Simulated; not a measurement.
In DFT-PBEsol with PAW potentials, Zr in the hexagonal phase (P6/mmm; Zr on 1a, Zr on 2d) relaxes to a = 4.971 Å, c = 3.112 Å.

Electronic character: metallic (no gap). Gap from PBEsol with spin–orbit coupling: none (metallic).

The bulk modulus is 102 GPa. The relaxed-ion elastic constants in GPa are C11 = 173, C12 = 81.1, C13 = 51.1, C33 = 205, C44 = 31.9. The elastic constants imply a Debye temperature near 301 K. The highest mode at Γ lies at 147 cm⁻¹.

This is a known high-pressure phase of the composition, computed here at zero pressure and temperature. The cell was relaxed with PBEsol under the symmetry of its start; of distortions, only those at the zone centre were tested. The run is not spin-polarised. As this level gives no gap, shear constants depend on the k-mesh and smearing (Fermi–Dirac, 0.1 eV here). As this level gives no gap, phonon frequencies hold no LO–TO term and depend on the k-mesh and smearing (Fermi–Dirac, 0.1 eV here). Axis ratios of metals converge slowly with the k-mesh, so a and c are less sure than the volume. Spin–orbit coupling is left out wherever it is not named.

Potentials: the earlier of the program's two PAW sets. The files were generated under PBE; for other functionals the program regenerates the frozen cores, and for LDA and PBEsol the local potential too.
